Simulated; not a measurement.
The relaxed structure here is a generated cell of Ni: the first start was made by placing the elements on the sites of a structure type, and the end was not matched to a known phase here, so it may be hypothetical. Known forms of Ni include space group No. 225.

The end point of a relaxation of Ni. Level of theory: r2SCAN (plane waves to 500 eV, PAW, scalar-relativistic).

```xyz
2
Lattice="2.4469 0.0000 0.0000 -1.2234 2.1191 0.0000 0.0000 0.0000 4.0731" Properties=species:S:1:pos:R:3 pbc="T T T"
Ni     0.0000     1.4127     3.0548
Ni     1.2234     0.7064     1.0183
```

Find the space group and the Wyckoff positions (tolerance 0.01 Å).

Space group P6₃/mmc (No. 194); a = 2.4469 Å, b = 2.4469 Å, c = 4.0731 Å, α = 90.00°, β = 90.00°, γ = 120.00°

| atom | site | symmetry | x | y | z |
|---|---|---|---|---|---|
| Ni | 2d | -6m2 | 0.6667 | 0.3333 | 0.2500 |

This is the hcp (Mg type).

Give the shortest distances between elements (the closest pairs, up to four, under 3.6 Å).

Ni–Ni 2.45 Å.

```yaml
volume_per_atom: 10.56 Å³
band_gap: zero (metallic)
Density of states at the Fermi level: about 1.6 states/eV/atom (0.05 eV Fermi–Dirac broadening, 22×22×12 k-mesh)
magnetic_moment: net 0.71 μB/atom, ferromagnetic
```

Spin state reached: ferromagnetic (net 0.71 μB/atom), from parallel starting moments; other spin orders were not run from this start. r2SCAN tends to overstate moments in metals.

The disturbed start had only P-1 symmetry; the hexagonal symmetry arose during the relaxation.

It was reached from a disturbed copy of a I4/mmm (No. 139) cell (AFLOW prototype A_tI2_139_a (A_a)), against which it lies -0.04 eV/atom.
